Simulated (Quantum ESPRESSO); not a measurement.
Band energies of MoSe2

```xyz
3
Lattice="1.6420 0.9480 6.3237 -1.6420 0.9480 6.3237 0.0000 -1.8960 6.3237" Properties=species:S:1:pos:R:3 pbc="T T T"
Se     0.0000     0.0000    10.9743
Se     0.0000     0.0000    14.3170
Mo     0.0000     0.0000     6.3208
```

PBE (Quantum ESPRESSO, PseudoDojo norm-conserving, 86 Ry, without SOC); path ΓLB1,BZΓX,QFP1Z,LP; energies in eV from the valence-band maximum.

```csv
k (1/Å),point,band 19,band 20,band 21,band 22,band 23,band 24,band 25,band 26
0.00,Γ,-2.58,-1.62,-1.62,-1.25,-0.66,2.32,2.32,2.76
0.56,,-3.58,-2.62,-1.79,-1.44,-1.31,1.10,1.94,2.70
1.12,L,-4.54,-3.32,-2.10,-1.33,-0.95,1.53,1.76,3.23
1.70,,-4.60,-3.86,-3.42,-2.62,-0.49,1.08,1.92,2.65
1.81,B1,-4.56,-4.01,-3.56,-2.55,-0.48,1.12,1.95,2.77
1.81,B,-4.56,-4.01,-3.56,-2.55,-0.48,1.12,1.95,2.77
2.25,,-4.04,-3.85,-2.73,-1.81,-1.15,1.60,1.83,2.05
2.81,,-2.97,-2.47,-1.83,-1.57,-0.26,2.09,2.27,2.35
3.03,Z,-2.60,-2.60,-1.57,-1.57,0.00,2.49,2.49,2.55
3.40,,-2.58,-1.70,-1.61,-1.61,-0.41,2.34,2.34,2.74
3.53,Γ,-2.58,-1.62,-1.62,-1.25,-0.66,2.32,2.32,2.76
4.03,,-3.19,-2.82,-2.06,-1.26,-0.94,1.03,1.92,2.16
4.53,,-4.15,-3.55,-3.36,-2.28,-0.78,1.08,1.96,2.22
4.83,X,-4.61,-4.03,-3.47,-2.61,-0.46,1.09,1.96,2.73
4.83,Q,-4.61,-4.03,-3.47,-2.61,-0.46,1.09,1.96,2.73
4.93,,-4.28,-3.99,-3.58,-2.58,-0.51,1.19,2.09,2.74
5.44,F,-4.16,-3.19,-2.81,-1.29,-1.12,1.47,1.94,2.84
5.44,P1,-4.25,-3.22,-2.65,-1.21,-1.15,1.48,2.00,2.89
5.88,,-4.13,-2.68,-2.34,-1.75,-1.35,1.60,1.96,2.09
6.32,,-2.84,-2.52,-1.72,-1.59,-0.17,2.22,2.38,2.38
6.50,Z,-2.60,-2.60,-1.57,-1.57,0.00,2.49,2.49,2.55
6.50,L,-4.54,-3.32,-2.10,-1.33,-0.95,1.53,1.76,3.23
6.83,P,-4.25,-3.22,-2.65,-1.21,-1.15,1.48,2.00,2.89
```

The PBE gap is indirect, 0.73 eV, from Z to 54 % of the way from Γ to X; the smallest direct gap is 1.55 eV.

Spin-orbit splittings are left out.

Geometry relaxed with PBE+D3(BJ).

This is not the ordinary phase of the substance; no match was found in the copy of COD used, and its stability was not checked.
